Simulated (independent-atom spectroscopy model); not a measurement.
# Na₅LiFe₂P₂C₂O₁₄: X-ray fluorescence

Material: Na₅LiFe₂P₂C₂O₁₄, density 2.884 g/cm³ (from a DFT-relaxed cell). Calculated with the Sherman equation for a thick sample under monochromatic light: primary fluorescence only, ideal detector. Only a fixed set of main lines is modelled (Kα, Kβ; from Sc Lℓ, Lη, Lα, Lβ1-4,6,15, Lγ1-3; from Gd Mα and Mβ, which are rough), and Siegbahn partners within 80 eV are merged at their weighted mean. Lines under 1 keV or 0.3 % are left out.

Conditions: 12 keV photons, incidence 30°, take-off 60° from the surface.

```
energy (keV)  assignment  relative intensity  depth (μm)
       6.400    Fe Kα1,2               100.0          30
       7.058    Fe Kβ1,3                15.4          34
```

The depth is the 1/e sampling depth of each line in this geometry.

No peak is listed for Na, Li, P, C, O: its lines are not excited, lie outside the range or fall under the cut.
